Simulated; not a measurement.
B$_{2}$CO:
```xyz
4
Lattice="2.6482 0.0000 0.0000 0.0000 2.6482 0.0000 0.0000 0.0000 3.6609" Properties=species:S:1:pos:R:3 pbc="T T T"
B      0.0000     1.3241     0.8345
B      1.3241     0.0000     2.8265
C      0.0000     0.0000     0.0000
O      1.3241     1.3241     1.8305
```

Relaxed with r²SCAN.

Task: Give charges and volumes of the independent atoms from Bader basins, r²SCAN (plane waves, PAW).

Result: 

| atom | Bader charge (e) | Bader volume (Å³) |
|---|---|---|
| B1 | +2.11 | 1.9 |
| C3 | -2.65 | 12.1 |
| O4 | -1.56 | 9.7 |

Space group P-4m2. The start of the workflow was typed in or built on a structure type; neither database checked (COD, Materials Project) lists it. Its standing as an ambient phase is unchecked. The r²SCAN relaxation kept the symmetry of its start; whether a distortion lowers the energy is not shown.

Potentials: the earlier of the program's two PAW sets. The files were generated under PBE; for other functionals the program regenerates the frozen cores, and for LDA and PBEsol the local potential too.
